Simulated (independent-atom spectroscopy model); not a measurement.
Angle-resolved photoemission from 5.2 nm ZnSe on SrTiO₃

Simulated: angle-resolved photoelectron peak ratio of a uniform film on a substrate, with effective attenuation lengths from TPP-2M inelastic mean free paths (nominal band gaps) corrected for elastic scattering by the single-scattering albedo, Dirac-Hartree-Slater cross sections, magic-angle geometry in the dipole approximation. Angles are from the surface normal. Film ZnSe (4.83 g/cm³) on SrTiO₃ (5.12 g/cm³), photon energy 1253.6 eV, peaks Zn 2p3/2 (film) and O 1s (substrate).

Attenuation lengths: 0.577 nm for the film peak in the film, 1.28 nm for the substrate peak in the film and 1.25 nm in the substrate.

The ratio is R = R∞·[1 − exp(−d/(L_f cos θ))]/exp(−d/(L_s cos θ)), with L_f and L_s the first two lengths and R∞ = 1.166 the ratio of the bulk signals, which holds the third.

```
emission angle (°)  film/substrate ratio
                 0                  68.1
                10                  72.5
                20                  88.4
                30                   128
                40                   236
```
